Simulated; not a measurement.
# BAs₅ and its competing phases

These are results of an electronic-structure code, DFT PBE, scalar-relativistic, plane waves, PAW, not measurements. Settings: cutoff 420 eV, Γ-centred meshes spaced at most about 0.3 Å⁻¹, and about 0.25 Å⁻¹ or finer for metals (2π included), Gaussian smearing. No spin polarisation.

The zero of energy is the elements' standard structures at the same level; no fitted shifts are applied.

All energies are static (0 K, no zero-point motion). No dispersion correction is applied, so the spacing and binding between layers, chains or molecules are poorly described (BAs5 Cmmm). The reference form of As is held partly by dispersion forces, which this level lacks.

The competitors are the elements and 2 reference phases of this chemical system (from databases or known types: B6As, BAs), relaxed at the same level; other known phases may be missing.

The candidate was reached from: HfPd5 type (Cmmm).

```cif
data_structure
_symmetry_space_group_name_H-M 'Cmmm'
_symmetry_Int_Tables_number 65
_cell_length_a 4.8976
_cell_length_b 10.4064
_cell_length_c 4.6628
_cell_angle_alpha 90.000
_cell_angle_beta 90.000
_cell_angle_gamma 90.000
_cell_volume 237.65
loop_
_atom_site_label
_atom_site_type_symbol
_atom_site_symmetry_multiplicity
_atom_site_Wyckoff_symbol
_atom_site_fract_x
_atom_site_fract_y
_atom_site_fract_z
_atom_site_occupancy
B1 B 2 a 0.00000 0.00000 0.00000 1
As1 As 4 i 0.50000 0.11945 0.00000 1
As2 As 2 c 0.50000 0.00000 0.50000 1
As3 As 4 j 0.00000 0.11675 0.50000 1
```

Problem. Is it stable, and against what?

Solution. Not stable. Its formation energy is 0.778 eV/atom. The lowest competing mixture at this composition is this:

```
phase     space group             source  share of atoms  ΔE_f (eV/atom)
   As               -            element          0.8056         -0.0010
 B6As  R-3m (No. 166)  Materials Project          0.1944          -0.174
```

The lowest database cell of As (-0.0010) lies slightly below the reference, hence the non-zero entry.

The mixture lies at -0.035 eV/atom, and the candidate lies 0.81 eV/atom above it. The candidate matches no cell in the subsets of the Crystallography Open Database and the Materials Project at hand. A phase this far over the hull is unlikely to be made. It holds As–As pairs (shortest 2.43 Å).
